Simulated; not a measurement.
BaSe:
```xyz
2
Lattice="0.0000 3.3235 3.3235 3.3235 0.0000 3.3235 3.3235 3.3235 0.0000" Properties=species:S:1:pos:R:3 pbc="T T T"
Ba     0.0000     0.0000     0.0000
Se     3.3235     3.3235     3.3235
```

Relaxed with r²SCAN. Special points in fractions of this cell's reciprocal vectors: Γ (0.000, 0.000, 0.000); X (0.500, 0.000, 0.500); U (0.625, 0.250, 0.625); K (0.375, 0.375, 0.750); L (0.500, 0.500, 0.500); W (0.500, 0.250, 0.750).

Problem. List the band energies nearest the valence-band maximum at these points for plane-wave PAW r²SCAN.

Solution. In eV from the valence-band maximum; about four levels below and three above (degenerate sets whole), none deeper than 8.9 eV; points with the same levels are listed once.

```json
[
 {"k": "Γ", "below": "0.00 0.00 0.00", "above": "3.68 4.06 4.06 4.06"},
 {"k": "X", "below": "-0.71 -0.21 -0.21", "above": "2.39 6.02 6.06"},
 {"k": "U", "below": "-0.98 -0.69 -0.61", "above": "3.49 6.03 6.59"},
 {"k": "L", "below": "-1.92 -1.00 -1.00", "above": "5.40 5.82 6.33 6.33"},
 {"k": "W", "below": "-1.09 -0.61 -0.61", "above": "4.44 4.44 6.33"}
]
```

Space group Fm-3m (rock salt). Symmetry was held in the r²SCAN relaxation; phonons on a q-mesh show no instability. Scalar-relativistic: spin–orbit coupling is off unless named, which matters more the heavier the elements.

Potentials: the later of the program's two PAW sets.
